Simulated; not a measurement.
TiO (rock salt, space group No. 225) under volume change, DFT-PBEsol with PAW potentials, scaled uniformly.

```json
[
 {"V (Å³/atom)": "8.571", "E − E(relaxed) (meV/atom)": "70.3", "P (GPa)": "28.94"},
 {"V (Å³/atom)": "8.854", "E − E(relaxed) (meV/atom)": "(withheld)", "P (GPa)": "(withheld)"},
 {"V (Å³/atom)": "9.136", "E − E(relaxed) (meV/atom)": "7.0", "P (GPa)": "8.11"},
 {"V (Å³/atom)": "9.419", "E − E(relaxed) (meV/atom)": "0.0", "P (GPa)": "0.00"},
 {"V (Å³/atom)": "9.701", "E − E(relaxed) (meV/atom)": "6.2", "P (GPa)": "-6.87"},
 {"V (Å³/atom)": "9.984", "E − E(relaxed) (meV/atom)": "23.6", "P (GPa)": "-12.71"},
 {"V (Å³/atom)": "10.267", "E − E(relaxed) (meV/atom)": "(withheld)", "P (GPa)": "(withheld)"}
]
```

### Question
What belongs in the gaps?

### Answer

- 10.267, E − E(relaxed) (meV/atom): 50.6
- 10.267, P (GPa): -17.67
- 8.854, E − E(relaxed) (meV/atom): 29.5
- 8.854, P (GPa): 17.66

### Question
What does a third-order Birch–Murnaghan fit give for V₀, B₀ and B′?

### Answer
V₀ = 9.42 Å³/atom, B₀ = 248 GPa, B′ = 4.5.

Space group Fm-3m (rock salt). The workflow started from an entry of the Crystallography Open Database (COD), which files this formula under 2 space groups. Its standing as an ambient phase is unchecked. The PBEsol relaxation kept the symmetry of its start; of distortions, only those at the zone centre were tested. No spin polarisation was allowed.

Potentials: the later of the program's two PAW sets.
